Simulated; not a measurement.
**InAs with carbon replacing As: do the settings matter for the field gradients?**

Cell: a supercell of InAs (zinc blende type, F-43m) built from an entry of the Crystallography Open Database (COD) (the entry's cell lengths or inner coordinates differ somewhat from later room-temperature determinations), with all atoms left at the host's positions.

Space group F-43m (No. 216); a = 18.1080 Å.

| site | Wyckoff | site symmetry | x | y | z |
| --- | --- | --- | --- | --- | --- |
| In1 | 16e | .3m | 0.4167 | 0.0833 | 0.4167 |
| In3 | 24g | 2.mm | 0.7500 | 0.0833 | 0.7500 |
| In5 | 48h | ..m | 0.7500 | 0.9167 | 0.5833 |
| In14 | 4d | -43m | 0.7500 | 0.7500 | 0.7500 |
| In18 | 16e | .3m | 0.0833 | 0.5833 | 0.9167 |
| C | 4a | -43m | 0.5000 | 0.0000 | 0.5000 |
| As29 | 48h | ..m | 0.6667 | 0.0000 | 0.6667 |
| As32 | 16e | .3m | 0.8333 | 0.8333 | 0.6667 |
| As36 | 16e | .3m | 0.1667 | 0.6667 | 0.8333 |
| As42 | 24f | 2.mm | 0.0000 | 0.6667 | 0.0000 |

One atom of each set is listed; the run and its k-mesh use a cell of 54 atoms with edges of 12.80, 12.80, 12.80 Å.

Reference run. Level of theory: DFT, PBE, plane waves and PAW, scalar-relativistic, 420 eV cutoff, Γ-centred 2×2×2 k-points, Fermi–Dirac smearing 0.01 eV, cell charge -1.

Q: The input is changed as follows: `scf.initial_density.chi_scale`: not typed → 0.1. What happens to V_zz (10²¹ V/m²) and η?

A: 

| site | V_zz reference | η reference | V_zz changed | η changed |
| --- | --- | --- | --- | --- |
| In1 | 1.30 | 0.00 | 1.30 | 0.00 |
| In3 | 0.76 | 0.04 | 0.76 | 0.04 |
| In5 | -0.53 | 0.77 | -0.53 | 0.77 |
| In18 | -0.048 | 0.00 | -0.049 | 0.00 |
| C | 0.00 | – | 0.00 | – |
| As29 | -1.63 | 0.14 | -1.63 | 0.14 |
| As32 | 0.45 | 0.00 | 0.45 | 0.00 |
| As36 | 0.53 | 0.00 | 0.53 | 0.00 |
| As42 | 0.25 | 0.53 | 0.25 | 0.53 |

No V_zz moves by more than 0.01. Other sites without a gradient aren't listed. Mixing, solver and start steer the path to self-consistency, not the state that is reached here. SCF iterations: 12 and 9.

On the reference run: The run isn't spin-polarised, and a state with spin may lie lower. The defect repeats with the cell of 54 atoms, so it feels its images: sites between two images don't show the values beside a lone defect, and zeros or small values of η there can come from the images' arrangement. A uniform background compensates the cell's charge. The defect cell has no gap above 0.1 eV on its mesh, so the values can hang on the smearing and the k-mesh. Without spin–orbit coupling (the program notes it for In) the gradients can shift by some per cent, and by up to a factor of two, as the program warns. The neighbours have not yet relaxed around the defect (largest force 2.4 eV/Å), so a real crystal will differ.

Run times: of two timed runs behind this (inputs of 54 atoms), the shorter took 52 s of wall time and the longer 60 s, on 4 threads of Intel Xeon Platinum 8375C (Ice Lake). Launch command: `dft run input.yaml --threads 4 --pin off --max-ram 8192MiB --backend cpu --events-out ev --progress --plain --runs-dir out`. The machines were shared, and the program was a development build.
